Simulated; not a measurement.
## How far is this ScOF from the hull?

Level of theory: DFT PBE, scalar-relativistic, plane waves, PAW. All cells share a 420 eV cutoff and Γ-centred k meshes spaced at most about 0.3 Å⁻¹ (2π included). No spin polarisation.

Energies over the elements count from the elements' standard structures at the same level (F₂, O₂ as molecules), with no fitted energy shifts.

All energies are static (0 K, no zero-point motion).

The competitors are the elements and 3 reference phases of this chemical system (from databases or known types, among them ScF3, ScOF), relaxed at the same level; some compounds that the Crystallography Open Database lists aren't among them, so the margin is a lower bound.

The candidate was reached from: a relaxed cell, shaken at random and relaxed again.

```cif
data_structure
_symmetry_space_group_name_H-M 'P2_1/m'
_symmetry_Int_Tables_number 11
_cell_length_a 5.8970
_cell_length_b 3.3188
_cell_length_c 8.8897
_cell_angle_alpha 90.000
_cell_angle_beta 91.122
_cell_angle_gamma 90.000
_cell_volume 173.95
loop_
_atom_site_label
_atom_site_type_symbol
_atom_site_symmetry_multiplicity
_atom_site_Wyckoff_symbol
_atom_site_fract_x
_atom_site_fract_y
_atom_site_fract_z
_atom_site_occupancy
Sc1 Sc 2 e 0.23101 0.25000 0.55302 1
Sc2 Sc 2 e 0.88949 0.25000 0.15899 1
O1 O 2 e 0.28039 0.25000 0.78561 1
O2 O 2 e 0.97098 0.25000 0.38258 1
F1 F 2 e 0.87467 0.25000 0.91714 1
F2 F 2 e 0.62056 0.25000 0.56643 1
```

Task: Is it stable, and against what?

Result: Not the lowest form: another structure of the same formula lies lower. Its formation energy is -3.633 eV/atom. The lowest competing phase at this composition is this:

```tsv
phase	space group	source	share of atoms	ΔE_f (eV/atom)
ScOF	P2_1/c (No. 14)	Materials Project	1.0000	-3.741
```

The candidate lies 108 meV/atom above this phase (109 meV/atom from unrounded values). Its margin to the true hull is at least that. The candidate matches no cell in the subsets of the Crystallography Open Database and the Materials Project at hand. It is metastable at best. Whether it is a true minimum wasn't tested by phonons.
